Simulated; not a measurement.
MgS (rock salt)

```
MgS
1.0
    0.00000     5.22972     5.22972
    2.61486     0.00000     2.61486
    2.61486     2.61486     0.00000
Mg S
2 2
Direct
  0.25000   0.50000   0.50000
  0.75000   0.50000   0.50000
  0.00000   0.00000   0.00000
  0.50000   0.00000   0.00000
```

The atoms are displaced by Q × the pattern below (from a DFPT mode at L = (0.5, 0.0, 0.0), largest move 1; Q in Å), at fixed cell. (q is in reciprocal vectors of the primitive cell; the cell shown is doubled to hold the pattern.)

```tsv
atom	x	y	z
Mg1	-0.577	0.577	0.577
Mg2	0.577	-0.577	-0.577
```

Atoms not listed stay in place.

These are PBE (plane waves to 420 eV, PAW, scalar-relativistic) values and carry that method's errors. k mesh 11×11×11 (Γ-centred), Fermi-Dirac smearing 0.05 eV. Energies are smeared free energies. MgS was relaxed with its symmetry unable to fall. The relaxation of MgS began in P3_121 and ended in this group. ΔE is measured from the undisplaced structure.

```json
[
 {"Q (Å)": "-0.2800", "ΔE (meV/cell)": "875"},
 {"Q (Å)": "-0.2333", "ΔE (meV/cell)": "610"},
 {"Q (Å)": "-0.1867", "ΔE (meV/cell)": "withheld"},
 {"Q (Å)": "-0.1400", "ΔE (meV/cell)": "220"},
 {"Q (Å)": "-0.0933", "ΔE (meV/cell)": "98"},
 {"Q (Å)": "-0.0467", "ΔE (meV/cell)": "25"},
 {"Q (Å)": "0.0000", "ΔE (meV/cell)": "0"},
 {"Q (Å)": "0.0467", "ΔE (meV/cell)": "25"},
 {"Q (Å)": "0.0933", "ΔE (meV/cell)": "98"},
 {"Q (Å)": "0.1400", "ΔE (meV/cell)": "220"},
 {"Q (Å)": "0.1867", "ΔE (meV/cell)": "withheld"},
 {"Q (Å)": "0.2333", "ΔE (meV/cell)": "610"},
 {"Q (Å)": "0.2800", "ΔE (meV/cell)": "875"}
]
```

**Question.** Fit an even polynomial form (powers 2, 4) to the given rows and predict ΔE at Q = -0.1867.

**Answer.** Least squares on the 11 given rows: ΔE = (11280)·Q² + (-1500)·Q⁴, in meV/cell with Q in Å; root-mean-square residual 0.4 meV/cell. At -0.1867 the fit gives 391 meV/cell; the calculation gives 391 meV/cell, the same to the digits shown. The quadratic term alone would give 393 meV/cell.

(A displaced cell: forces are minus the slopes of the energy, force constants its curvatures, and phonons follow from these.)
